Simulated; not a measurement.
A starting guess for TaSi2:

```
CELL_PARAMETERS angstrom
      4.78000     0.00000     0.00000
     -2.39000     4.13960     0.00000
      0.00000     0.00000     6.56400
ATOMIC_POSITIONS crystal
  Si 0.16665 0.33330 0.50000
  Si 0.83335 0.16665 0.83333
  Si 0.66670 0.83335 0.16667
  Si 0.83335 0.66670 0.50000
  Si 0.16665 0.83335 0.83333
  Si 0.33330 0.16665 0.16667
  Ta 0.50000 0.00000 0.50000
  Ta 0.50000 0.50000 0.83333
  Ta 0.00000 0.50000 0.16667
```

**Question.** What pressure and largest force component does plane-wave PAW LDA find here?

**Answer.** -4.7 GPa and 0.67 eV/Å.

**Question.** Cell and atoms are relaxed under the start's symmetry. What changes?

**Answer.** The volume shrinks by 2.7 % and the energy changes by -20 meV/atom; space group P6_222. Structure at the end of this first relaxation, on a coarse k-mesh:
```
CELL_PARAMETERS angstrom
      4.72969     0.00000     0.00000
     -2.36484     4.09603     0.00000
      0.00000     0.00000     6.52284
ATOMIC_POSITIONS crystal
  Si 0.15972 0.31944 0.50000
  Si 0.84028 0.15972 0.83333
  Si 0.68056 0.84028 0.16667
  Si 0.84028 0.68056 0.50000
  Si 0.15972 0.84028 0.83333
  Si 0.31944 0.15972 0.16667
  Ta 0.50000 0.00000 0.50000
  Ta 0.50000 0.50000 0.83333
  Ta 0.00000 0.50000 0.16667
```

The LDA relaxation kept the symmetry of its start. No spin polarisation was allowed. Spin–orbit coupling is left out wherever it is not named.

Potentials: the later of the program's two PAW sets.
